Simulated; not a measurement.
## Profile along the Zn–O line in ZnO (space group P4_2/mnm)

ZnO (space group P4_2/mnm)

```
ZnO
1.0
    5.51565     0.00000     0.00000
    0.00000     5.51565     0.00000
    0.00000     0.00000     3.24011
Zn O
4 4
Direct
  0.18196   0.18196   0.50000
  0.81804   0.81804   0.50000
  0.31804   0.68196   0.00000
  0.68196   0.31804   0.00000
  0.81809   0.18191   0.50000
  0.18191   0.81809   0.50000
  0.31809   0.31809   0.00000
  0.68191   0.68191   0.00000
```

Fields along a shortest Zn–O line of a (010) plane (2.01 Å), from Zn to O, interpolated on the slice's grid (step about 0.3 Å). Method: PBEsol (plane waves to 420 eV, PAW, scalar-relativistic). k mesh 6×6×10. Inside the PAW spheres the values are not all-electron values, and peaks at nuclei hang on which shells count as valence. This structure of ZnO comes from the Materials Project and wasn't matched to a measured cell, so whether it has been observed is unchecked; the measured ambient cells at hand have space group No. 186. ZnO was relaxed with its symmetry unable to fall.

```tsv
distance from Zn (Å)	valence electron density (e/Å³)	electron localisation function	density of the highest valence band (e/Å³)	density of the lowest conduction band (e/Å³)
0.00	46.22	x	0.000	0.001
0.10	41.36	x	0.000	0.001
0.20	29.79	x	0.001	0.001
0.30	17.41	x	0.002	0.001
0.40	8.61	0.01	0.004	0.004
0.50	4.02	0.03	0.004	0.008
0.60	1.98	0.05	0.004	0.011
0.70	1.11	0.08	0.002	0.012
0.80	0.74	0.13	0.002	0.011
0.90	0.59	0.20	0.003	0.009
1.00	0.57	0.29	0.009	0.006
1.11	0.66	0.42	0.020	0.005
1.21	0.87	0.59	0.038	0.008
1.31	1.29	0.75	0.063	0.018
1.41	1.98	0.83	0.096	0.039
1.51	3.05	0.83	0.130	0.071
1.61	4.43	0.76	0.143	0.108
1.71	5.82	x	0.126	0.142
1.81	6.84	x	0.075	0.170
1.91	7.41	x	0.027	0.189
2.01	7.49	x	0.020	0.192
```

x: too close to a nucleus for the ELF to mean much. Band densities are of whole bands, smooth part only.

Density on the Zn–O line (2.01 Å) at its density minimum, 1.0 Å from Zn: 0.57 e/Å³. ELF at that point: about 0.3. Element round which the density of the highest valence band (whole band, smooth part) is largest on this plane: O.
